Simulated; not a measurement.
The start is a relaxed CoO cell, doubled along one cell vector, shaken by Gaussian noise of σ = 0.08 Å a coordinate. Cell shape, volume and atoms are optimised at zero target pressure with PBEsol (plane waves to 420 eV, PAW, scalar-relativistic). The first steps use a coarse 5×9×9 k-mesh.

Input geometry:
```yaml
crystal:
  lattice:
    - [5.14591, 0.00000, 0.00000]
    - [0.00000, 2.57296, 0.00000]
    - [0.00000, 0.00000, 2.57296]
  atoms:
    - { symbol: Co, position: [0.00156, 0.98423, 0.02042] }
    - { symbol: Co, position: [0.49824, 0.01823, 0.01501] }
    - { symbol: O, position: [0.24508, 0.44984, 0.50480] }
    - { symbol: O, position: [0.74324, 0.51389, 0.53884] }
```
Spin-polarised start, with parallel moments on Co.

- Largest initial force = about 0.3 eV/Å, on O3, O4 (atoms numbered as listed)
- Energy released = 0.38 eV/atom
- Volume change = +2.8 %, from 8.52 to 8.76 Å³/atom
- Relative to the parent = It does not go back: it reaches P6₃/mmc (No. 194), NiAs type, 0.42 eV/atom below the parent
- Shortest distances (start → end) = The closest pairs of elements (up to four, under 3.6 Å), start → end: Co–O 2.13 → 2.08 Å; Co–Co 2.56 → 2.67 Å; O–O 2.57 → 2.75 Å
- Band gap at the end = zero (metallic)
- Optimiser moves = 25

Relaxed structure:

```cif
data_Co2O2
_chemical_formula_sum 'Co2 O2'
_space_group_name_H-M_alt 'P63/mmc'
_space_group_IT_number 194
_space_group_name_Hall '-P 6c 2c'
_cell_length_a 2.75109
_cell_length_b 2.75109
_cell_length_c 5.34372
_cell_angle_alpha 90.000
_cell_angle_beta 90.000
_cell_angle_gamma 120.000
loop_
_atom_site_label
_atom_site_type_symbol
_atom_site_symmetry_multiplicity
_atom_site_Wyckoff_symbol
_atom_site_fract_x
_atom_site_fract_y
_atom_site_fract_z
_atom_site_occupancy
Co1 Co 2 a 0.00000 0.00000 0.00000 1
O1 O 2 d 0.66667 0.33333 0.25000 1
```

Final values are on a 19×19×9 k-mesh of the relaxed cell. Spin state reached: antiferromagnetic (net 0.00 μB/atom), from parallel starting moments; other spin orders were not run from this start. No Hubbard U is applied. A magnetic insulating state can be missed without it.

The relaxed structure here is a generated cell of CoO: the first start was made by placing the elements on the sites of a structure type, and the end was not matched to a known phase here, so it may be hypothetical. Known forms of CoO include space group No. 225.
